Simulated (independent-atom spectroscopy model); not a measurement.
Simulated ion backscattering from a thin film (Rutherford cross sections with L'Ecuyer screening, mean atomic weights, no energy loss or resonances); ideal resolution, and atoms about as light as the ion give no peak. Conditions: 2 MeV ⁴He ions, scattering angle 170°.

Q: Every element of the compound shows at least one peak. Which elements are present, and in what ratio?

```
energy (keV)  relative intensity
        1463                16.1
        1527               100.0
        1695                27.0
```

In this model the signal per atom, relative to the largest, is 0.298 for the peak at 1463, 0.412 for the peak at 1527, 1.00 for the peak at 1695.

A: V₂Co₉Mo. Assignments: 1463 V, 1527 Co, 1695 Mo. Intensity over signal per atom gives V 16.1/0.298 ≈ 54, Co 100.0/0.412 ≈ 240, Mo 27.0/1.00 ≈ 27, in the ratio 2 : 9 : 1.
